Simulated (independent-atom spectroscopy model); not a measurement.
## ErMnGe: ion backscattering

Material: ErMnGe, density 8.501 g/cm³ (from a cell in the Crystallography Open Database). Simulated ion backscattering from a thin film (Rutherford cross sections with L'Ecuyer screening, mean atomic weights, no energy loss or resonances); ideal resolution, and atoms about as light as the ion give no peak.

Input settings:

```yaml
task: "rbs"
elements: ["Er", "Mn", "Ge"]
counts: [1, 1, 1]
density: 8.501   # g/cm^3
ion: "H"
ion_energy: 0.3   # MeV
scattering_angle: 170   # deg
```

Conditions: 0.3 MeV ¹H ions, scattering angle 170°.

| energy (keV) | assignment | relative intensity | kinematic factor | cross section (b/sr) |
| --- | --- | --- | --- | --- |
| 278.9 | Mn | 14.0 | 0.9298 | 9.02 |
| 283.9 | Ge | 22.8 | 0.9464 | 14.7 |
| 292.9 | Er | 100.0 | 0.9764 | 64.5 |

**Question.** How do the shares of the listed intensity compare with the atomic fractions?

**Answer.** Er: 73.1 % of the intensity, 33.3 % of the atoms; Ge: 16.7 % of the intensity, 33.3 % of the atoms; Mn: 10.2 % of the intensity, 33.3 % of the atoms. The Rutherford cross section grows roughly as Z².
